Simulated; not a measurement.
In PBEsol in a plane-wave PAW code, Ag in the β-Sn type structure (I4_1/amd) relaxes to a = 5.199 Å, c = 2.724 Å.

Electronic character: metallic (no gap). Gap from PBEsol with spin–orbit coupling: none (metallic).

An equation-of-state fit gives a bulk modulus of 96.2 GPa. The highest mode at Γ lies at 177 cm^-1.

The start of the workflow was typed in or built on a structure type; neither database checked (COD, Materials Project) lists it. It is not the phase usual at ambient conditions (space group No. 225). The cell was relaxed with PBEsol under the symmetry of its start; of distortions, only those at the zone centre were tested. No spin polarisation was allowed. As this level gives no gap, phonon frequencies hold no LO–TO term and depend on the k-mesh and smearing (Fermi–Dirac, 0.1 eV here). Axis ratios of metals converge slowly with the k-mesh, so a and c are less sure than the volume. Spin–orbit coupling is left out wherever it is not named.

Potentials: the earlier of the program's two PAW sets. The files were generated under PBE; for other functionals the program regenerates the frozen cores, and for LDA and PBEsol the local potential too.
